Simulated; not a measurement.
# Data sheet: Cs2PtC2 (DFT)

Cs$_{2}$PtC$_{2}$:
```yaml
crystal:
  lattice:
    - [5.68668, 0.00000, 0.00000]
    - [-2.84334, 4.92481, 0.00000]
    - [0.00000, 0.00000, 5.21952]
  atoms:
    - { symbol: Cs, position: [0.33333, 0.66667, 0.27514] }
    - { symbol: Cs, position: [0.66667, 0.33333, 0.72486] }
    - { symbol: Pt, position: [0.00000, 0.00000, 0.00000] }
    - { symbol: C, position: [0.00000, 0.00000, 0.37880] }
    - { symbol: C, position: [0.00000, 0.00000, 0.62120] }
```

Space group P-3m1 (No. 164); conventional cell a = 5.6867 Å, b = 5.6867 Å, c = 5.2195 Å, α = 90.00°, β = 90.00°, γ = 120.00°.

Method: r²SCAN (plane waves, PAW). Structure relaxed to zero pressure with the same functional. Other levels are named where they apply.

Cell and energy:

```json
{
  "volume_per_atom": "29.24 Å³",
  "density": "5.51 g/cm³",
  "Formation energy from the elements (no fitted shifts)": "-0.18 eV/atom"
}
```

Electronic structure:

```json
{
  "band_gap": "1.37 eV (indirect)",
  "valence_band_maximum": "at L",
  "conduction_band_minimum": "at A",
  "smallest_direct_gap_on_the_standard_path": "1.44 eV",
  "Electron effective mass with spin–orbit coupling": "0.15, 0.96, 0.96 mₑ (principal values)",
  "hole_effective_mass": "0.14, 3.4, 10.0 mₑ (principal values)",
  "Hole effective mass with spin–orbit coupling": "0.15, 3.7, 12 mₑ (principal values)",
  "HSE06 gap on the r²SCAN cell": "1.93 eV",
  "Gap with spin–orbit coupling": "0.99 eV"
}
```

Mechanics:

```json
{
 "Bulk modulus (Birch–Murnaghan fit)": "26.8 GPa",
 "Pressure derivative B′": "5.0"
}
```

The first step of the workflow began from a Materials Project structure, measured or hypothetical; the Crystallography Open Database files this formula in space group No. 164, but the cells were not matched. Whether it is the stable phase at ambient conditions was not checked. Symmetry was held in the r²SCAN relaxation; whether a distortion lowers the energy is not shown. No spin polarisation was allowed. The references are the lowest solids computed at this level, not always the standard phases. Scalar-relativistic: spin–orbit coupling is off unless named, which matters more the heavier the elements.

Potentials: the later of the program's two PAW sets.
